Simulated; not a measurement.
**TlI: ab initio molecular dynamics**

All numbers below come from DFT PBE+D3(BJ), scalar-relativistic, plane waves, PAW. The runs took a 420 eV cutoff, a Γ-centred 1×1×1 mesh and Fermi–Dirac smearing (0.039 eV). The mesh is coarse. Spin–orbit coupling is left out, which can shift energies with elements as heavy as these. No spin polarisation.

16 atoms, starting at 1.01 times the perfect crystal's volume (space group Cmcm, the cell as given, not relaxed at this level); Nosé–Hoover thermostat at 450 K, fixed cell; 30 steps of 12 fs. The run is short and not equilibrated. 

First frame:

```xyz
16
Lattice="-2.2986 -6.4815 -5.2684 -2.2986 -6.4815 5.2684 -9.1944 0.0000 0.0000" Properties=species:S:1:pos:R:3 pbc="T T T"
Tl   -4.5972   -7.8815    1.3171
Tl   -4.5972   -7.8815   -3.9513
Tl   -9.1944   -7.8815    1.3171
Tl   -9.1944   -7.8815   -3.9513
Tl   -4.5972   -5.0815    3.9513
Tl   -4.5972   -5.0815   -1.3171
Tl   -9.1944   -5.0815    3.9513
Tl   -9.1944   -5.0815   -1.3171
I    -4.5972  -11.2350    1.3171
I    -2.2986   -4.7535    1.3171
I    -9.1944  -11.2350    1.3171
I    -6.8958   -4.7535    1.3171
I    -6.8958   -8.2094   -1.3171
I    -4.5972   -1.7280   -1.3171
I   -11.4931   -8.2094   -1.3171
I    -9.1944   -1.7280   -1.3171
```

```yaml
Mean_temperature_over_the_second_half: 544 K
Mean_pressure_over_the_second_half_kinetic_part_included: 0.5 GPa
Mean_potential_energy_above_the_perfect_crystal_as_given_at_volume_ratio_1;_besides_heat_the_difference_comes_from_the_crystal's_own_forces_of_up_to_0.39_eV/Å_and_pressure_of_0.8_GPa;_its_own_run_had_another_smearing_without_effect_beside_its_gap: 24 meV/atom
Drift_of_the_conserved_energy_over_the_run: 0.035 meV/atom
Mean-square_drift_of_I_from_first_to_last_step_mean_shift_of_all_atoms_removed: 0.34 Å²
Mean-square_drift_of_Tl_from_first_to_last_step_mean_shift_of_all_atoms_removed: 0.60 Å²
```

Pair distribution functions g(r), second half of the run, up to half the cell's height:

| r (Å) | I-I | I-Tl | Tl-Tl |
| --- | --- | --- | --- |
| 2.95 | 0.0 | 0.0 | 0.0 |
| 3.05 | 0.0 | 0.6 | 0.0 |
| 3.15 | 0.0 | 2.6 | 1.5 |
| 3.25 | 0.0 | 3.6 | 3.2 |
| 3.35 | 0.0 | 3.1 | 1.3 |
| 3.45 | 0.0 | 4.2 | 0.6 |
| 3.55 | 0.1 | 2.8 | 1.5 |
| 3.65 | 0.2 | 3.0 | 0.8 |
| 3.75 | 0.5 | 2.4 | 0.7 |
| 3.85 | 0.9 | 2.6 | 0.9 |
| 3.95 | 1.5 | 2.3 | 0.8 |

Along the run (potential energy from its first value; pressure with the kinetic part):

```tsv
t (fs)	T (K)	ΔE_pot (meV/atom)	P (GPa)
0.0	450	0.0	0.8
12.0	434	2.0	0.8
24.0	419	3.8	0.8
36.0	407	5.4	0.8
48.0	400	6.7	0.8
60.0	396	7.5	0.8
72.0	398	8.0	0.9
84.0	404	8.2	0.9
96.0	414	8.2	0.9
108.0	428	8.1	0.9
120.0	446	7.8	0.9
132.0	469	7.4	0.9
144.0	495	7.1	0.9
156.0	524	6.9	0.9
168.0	554	6.9	0.9
180.0	582	7.4	0.9
192.0	604	8.5	0.8
204.0	618	10.5	0.8
216.0	622	13.2	0.7
228.0	614	16.6	0.7
240.0	597	20.5	0.6
252.0	575	24.5	0.5
264.0	550	28.3	0.5
276.0	527	31.6	0.4
288.0	508	34.1	0.3
300.0	494	35.7	0.3
312.0	486	36.4	0.2
324.0	482	36.3	0.2
336.0	482	35.6	0.2
348.0	481	34.5	0.2
360.0	479	33.2	0.3
```

Wall time of the runs with 16 atoms in the input: PBE+D3(BJ) single point, 1.3 s; PBE+D3(BJ) dynamics run, 24 s. They ran on 4 threads (processor not recorded). Launch command: `dft run input.yaml --threads 4 --pin off --max-ram 5120MiB --backend cpu --events-out ev --progress --plain --runs-dir out`. This isn't a like-for-like benchmark. The program was a development build.
